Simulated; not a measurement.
AlN:
```
AlN
1.0
    0.00000     2.02226     2.02226
    2.02226     0.00000     2.02226
    2.02226     2.02226     0.00000
Al N
1 1
Direct
  0.00000   0.00000   0.00000
  0.50000   0.50000   0.50000
```

Cartesian axes are those of the cell as given.

Task: Give the high-frequency dielectric tensor and the Born effective charge tensors of the independent atoms from DFPT, PBEsol (plane waves, PAW).

Result: 
ε∞:
```
5.17  0.00  0.00
0.00  5.17  0.00
0.00  0.00  5.17
```
Z* of atom 1 (Al), rows: field, columns: displacement, in e:
```
2.97  0.00  0.00
0.00  2.97  0.00
0.00  0.00  2.97
```
Z* of atom 2 (N), rows: field, columns: displacement, in e:
```
-2.97   0.00   0.00
 0.00  -2.97   0.00
 0.00   0.00  -2.97
```

Space group Fm-3m (rock salt). This is a known high-pressure phase of the composition, computed here at zero pressure and temperature. The PBEsol relaxation kept the symmetry of its start; its stability against distortions is not shown here. The volume moved by -16 % from the start of the relaxation.

Potentials: the earlier of the program's two PAW sets. The files were generated under PBE; for other functionals the program regenerates the frozen cores, and for LDA and PBEsol the local potential too.
